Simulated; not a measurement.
TaTe:
```yaml
crystal:
  lattice:
    - [0.00000, 2.83324, 2.83324]
    - [2.83324, 0.00000, 2.83324]
    - [2.83324, 2.83324, 0.00000]
  atoms:
    - { symbol: Ta, position: [0.00000, 0.00000, 0.00000] }
    - { symbol: Te, position: [0.50000, 0.50000, 0.50000] }
```

Relaxed with r²SCAN. Special points in fractions of this cell's reciprocal vectors: Γ (0.000, 0.000, 0.000); X (0.500, 0.000, 0.500); U (0.625, 0.250, 0.625); K (0.375, 0.375, 0.750); L (0.500, 0.500, 0.500); W (0.500, 0.250, 0.750).

### Question
List the band energies nearest the Fermi level at these points for r²SCAN (plane waves, PAW).

### Answer
In eV from the Fermi level; about four levels below and three above (degenerate sets whole), none deeper than 8.9 eV; … stands for higher levels left out; points with the same levels are listed once.

```
k                          below           above
-  -----------------------------  --------------
Γ  -1.60 -1.60 -1.60 -1.14 -1.14     2.70 6.53 …
X  -3.97 -3.97 -3.19 -0.31 -0.22  1.15 1.15 2.97
U        -6.40 -6.26 -4.74 -1.65  0.69 0.80 1.20
L              -8.34 -5.28 -5.28  0.38 0.38 0.58
W  -5.92 -5.92 -0.21 -0.11 -0.11  1.15 1.71 6.66
```

Space group Fm-3m (rock salt). The start of the workflow was typed in or built on a structure type; neither database checked (COD, Materials Project) lists it. Whether it is the stable phase at ambient conditions was not checked. The cell was relaxed with r²SCAN under the symmetry of its start. At this level the phase is mechanically unstable. No spin polarisation was allowed. With an odd number of electrons in the cell and no spin polarisation, the count alone makes it a metal. Scalar-relativistic: spin–orbit coupling is off unless named, which matters more the heavier the elements.

Potentials: the later of the program's two PAW sets.
